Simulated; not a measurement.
A starting guess for BaNbHO$_{2}$:

```xyz
5
Lattice="4.1921 0.0000 0.0000 0.0000 4.1921 0.0000 0.0000 0.0000 3.9147" Properties=species:S:1:pos:R:3 pbc="T T T"
Ba     2.0960     2.0960     1.9573
Nb     0.0000     0.0000     0.0000
O      2.0960     0.0000     0.0000
O      0.0000     2.0960     0.0000
H      0.0000     0.0000     1.9573
```

Spin-polarised; directions of the starting spins, atom by atom: 0 ↑ 0 0 0.

Task: What pressure does PBE in a plane-wave PAW code find here?

Result: -1.2 GPa.

Task: Cell and atoms are relaxed under the start's symmetry. What changes?

Result: The volume shrinks by 0.2 % and the energy changes by -3 meV/atom; space group P4/mmm. Structure at the end of this first relaxation, on a coarse k-mesh:
```xyz
5
Lattice="4.1551 0.0000 0.0000 0.0000 4.1551 0.0000 0.0000 0.0000 3.9754" Properties=species:S:1:pos:R:3 pbc="T T T"
Ba     2.0775     2.0775     1.9877
Nb     0.0000     0.0000     0.0000
O      2.0775     0.0000     0.0000
O      0.0000     2.0775     0.0000
H      0.0000     0.0000     1.9877
```

The start of the workflow was typed in or built on a structure type; neither database checked (COD, Materials Project) lists it. Whether it is the stable phase at ambient conditions was not checked. The cell was relaxed with PBE under the symmetry of its start; its stability against distortions is not shown here. The workflow began spin-polarised and lost its moments. The cell computed holds one magnetic atom, so no antiferromagnetic order was within reach. Spin–orbit coupling is left out wherever it is not named.

Potentials: the earlier of the program's two PAW sets.
